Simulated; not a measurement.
Strain and the gap of TlF (rocksalt)

TlF built on the rocksalt prototype, relaxed with r2SCAN. It is cubic, Fm-3m (No. 225); a = 5.566 Å in the conventional setting, 21.55 Å³ an atom. Around Tl lie 6 F at 2.78 Å; around F lie 6 Tl at 2.78 Å.

The axes x, y and z are those of this cell:
```xyz
2
Lattice="0.0000 2.7830 2.7830 2.7830 0.0000 2.7830 2.7830 2.7830 0.0000" Properties=species:S:1:pos:R:3 pbc="T T T"
Tl    0.0000    0.0000    0.0000
F     2.7830    2.7830    2.7830
```

Unstrained: PBE gives a direct gap of 2.037 eV at L. r2SCAN gives a direct gap of 2.377 eV at L. The HSE06 gap is direct at L: 2.982 eV. Meshes: PBE 8×8×8, r2SCAN 8×8×8, HSE06 6×6×6. Strains are changes of length per length. After each strain the atoms were relaxed again with r2SCAN within the symmetry that the strain leaves, so tilts or polar shifts that break it weren't tested; points keep the names that they have in the unstrained zone. No spin polarisation. The prototype was imposed, so other structures may be more stable.

Changes of the least gap in eV (an overlap counts as a negative gap):
```csv
strain,volume change (%),space group,PBE,r2SCAN,HSE06,"energy rise, r2SCAN (meV/atom)"
uniaxial -5.86 % along [111],-5.9,R-3m,-0.399,-0.411,-0.508,11.2
uniaxial +1.85 % along z,+1.8,I4/mmm,+0.061,+0.060,+0.074,1.4
"epitaxial -1.54 % in the xy plane, free normal strain +1.23 %",-1.9,I4/mmm,-0.071,-0.072,-0.086,2.6
```

Uniaxial -5.86 % along [111], other directions held. HSE06: the gap goes from 2.982 to 2.474 eV (-0.508 eV). Stress change with r2SCAN, compression positive: xx +2.64, yy +2.64, zz +2.64, xy +0.12, xz +0.12, yz +0.12 GPa.

Uniaxial +1.85 % along z, other directions held. HSE06: the gap goes from 2.982 to 3.056 eV (+0.074 eV). Stress change with r2SCAN, compression positive: xx -0.43, yy -0.43, zz -1.11 GPa.

Epitaxial -1.54 % in the xy plane, free normal strain +1.23 %. HSE06: the gap goes from 2.982 to 2.896 eV (-0.086 eV). Stress change with r2SCAN, compression positive: xx +1.28, yy +1.28, zz -0.04 GPa.

Spin-orbit coupling is left out; in compounds of Pb, Bi, Tl or Hg it can lower a gap by up to about 1 eV, split its edges or invert the bands.

The meshes of the hybrids are coarse, so their gaps aren't converged to the digits shown.

Wall times with 2 atoms in the input: PBE single point (4 runs), 0.54 to 0.72 s each; r2SCAN single point (4 runs), 1.2 to 1.6 s each; HSE06 single point (4 runs), 21 to 24 s each. They ran on 4 threads of Arm Neoverse V1 (where recorded). Launch command of the longest: `dft run input.yaml --threads 4 --pin off --max-ram 4608MiB --backend cpu --events-out ev --progress --plain --runs-dir out`. This isn't a like-for-like benchmark. Some hosts were shared with other jobs. The program was a development build.
